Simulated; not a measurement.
Given:

CoO:
```
CELL_PARAMETERS angstrom
      3.20232     0.00000     0.00000
     -1.60116     2.77329     0.00000
      0.00000     0.00000     5.23213
ATOMIC_POSITIONS crystal
  Co 0.00000 0.00000 0.00331
  Co 0.33333 0.66667 0.50331
  O  0.00000 0.00000 0.37169
  O  0.33333 0.66667 0.87169
```
The run is spin-polarised.

This is the r²SCAN-relaxed structure.

All from the unnamed program at the r²SCAN level (PAW), unless another level is named. Predict the magnetic order.

antiferromagnetic.

Space group P6_3mc (wurtzite). The first step of the workflow began from a Materials Project structure, measured or hypothetical; the Crystallography Open Database copy checked does not list it. It is not the phase usual at ambient conditions (space group No. 225). Symmetry was held in the r²SCAN relaxation, as lowered by the spin order; its stability against distortions is not shown here. The final state is antiferromagnetic, chosen from 3 collinear starts compared on coarse meshes (ties went to the first, and starts can fall back to one state), not a proven ground state. Other orbital occupations within this spin state were not tried. No Hubbard U is applied.

Potentials: the later of the program's two PAW sets.
